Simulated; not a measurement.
Input and command of a plane-wave DFT calculation:

```yaml
crystal:
  lattice:
    - [14.8390846463, 0.0, 0.0]
    - [0.0, 14.5118620147, 0.0]
    - [0.0, 0.0, 15.0]
  atoms:
    - { symbol: C, position: [0.5809688058, 0.5125859303, 0.5396626531] }
    - { symbol: "N", position: [0.4875873645, 0.5005981019, 0.5045517079] }
    - { symbol: C, position: [0.4334551651, 0.4224248824, 0.536451237] }
    - { symbol: C, position: [0.4536571806, 0.5655350204, 0.440775893] }
    - { symbol: O, position: [0.3751367044, 0.5557414859, 0.4118937822] }
    - { symbol: H, position: [0.5843147754, 0.580929944, 0.5729225957] }
    - { symbol: H, position: [0.5985162231, 0.4591544483, 0.5881062178] }
    - { symbol: H, position: [0.6293571921, 0.5110926399, 0.4841976584] }
    - { symbol: H, position: [0.3706428079, 0.4493466301, 0.5679914907] }
    - { symbol: H, position: [0.4129572698, 0.3790182625, 0.4787337409] }
    - { symbol: H, position: [0.4677665706, 0.3790002961, 0.5850496317] }
    - { symbol: H, position: [0.4947037759, 0.6209997039, 0.4198826149] }
  symmetry: { detect: false }
basis:
  ecutwfc: 420
kpoints:
  mp_grid: { grid: [1, 1, 1] }
hamiltonian:
  xc: pbe
scf:
  occupations: { method: gaussian, width: 0.005 }
output:
  forces: true
  eigenvalues: true
relax:
  adjacent_minimum: "off"
  f_tol: 0.01
  max_steps: 120
```

```bash
dft run input.yaml --threads 4 --pin off --max-ram 11264MiB --backend cpu --events-out ev --progress --plain --runs-dir out
```

Processor: Arm Neoverse V1, 4 threads, on a host shared with other jobs.

Question: How long does it run, and how much memory does it take?

Answer: About 35 s on 4 threads of Arm Neoverse V1, with other jobs on the host, peak memory 1.5 GiB. It solves 27 bands at 1 k points (the mesh reduced by the symmetry that the task leaves, which can be less than the crystal's) with about 63079 plane waves, in 49 SCF iterations over 8 ionic steps.
